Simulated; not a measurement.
ScAl$_{3}$N$_{4}$:
```cif
data_Al3N4Sc
_chemical_formula_sum 'Al3 N4 Sc1'
_space_group_name_H-M_alt 'P-6m2'
_space_group_IT_number 187
_space_group_name_Hall 'P -6 2'
_cell_length_a 3.43598
_cell_length_b 3.43598
_cell_length_c 8.38174
_cell_angle_alpha 90.000
_cell_angle_beta 90.000
_cell_angle_gamma 120.000
loop_
_atom_site_label
_atom_site_type_symbol
_atom_site_symmetry_multiplicity
_atom_site_Wyckoff_symbol
_atom_site_fract_x
_atom_site_fract_y
_atom_site_fract_z
_atom_site_occupancy
Al1 Al 2 i 0.66667 0.33333 0.23881 1
Al2 Al 1 a 0.00000 0.00000 0.00000 1
N1 N 1 e 0.66667 0.33333 0.00000 1
N2 N 2 g 0.00000 0.00000 0.23660 1
Sc1 Sc 1 b 0.00000 0.00000 0.50000 1
N3 N 1 f 0.66667 0.33333 0.50000 1
```

Relaxed at zero pressure with DFT-r²SCAN with PAW potentials.

**Question.** The volume is lowered by 3 % and shape and atoms relax at that volume. What pressure results, and how do the axes share the change?

**Answer.** 6.6 GPa; a -1.0 %, b -1.0 %, c -1.1 %; the energy rises by 6 meV/atom.

**Question.** The gap sampled on the k-mesh is 3.07 eV before. And after?

**Answer.** 3.06 eV.

**Question.** Give the new structure.

**Answer.** 
Space group P-6m2 (No. 187); a = 3.4020 Å, b = 3.4020 Å, c = 8.2936 Å, α = 90.00°, β = 90.00°, γ = 120.00°

```tsv
atom	site	symmetry	x	y	z
Al	2i	3m.	0.6667	0.3333	0.2397
Al	1a	-6m2	0.0000	0.0000	0.0000
N	1e	-6m2	0.6667	0.3333	0.0000
N	2g	3m.	0.0000	0.0000	0.2370
Sc	1b	-6m2	0.0000	0.0000	0.5000
N	1f	-6m2	0.6667	0.3333	0.5000
```

The phase is kept; no other phase was compared at this pressure.

The start of the workflow was typed in or built on a structure type; neither database checked (COD, Materials Project) lists it. Whether it is the stable phase at ambient conditions was not checked. The r²SCAN relaxation kept the symmetry of its start; whether a distortion lowers the energy is not shown. The run is not spin-polarised.

Potentials: the earlier of the program's two PAW sets. The files were generated under PBE; for other functionals the program regenerates the frozen cores, and for LDA and PBEsol the local potential too.
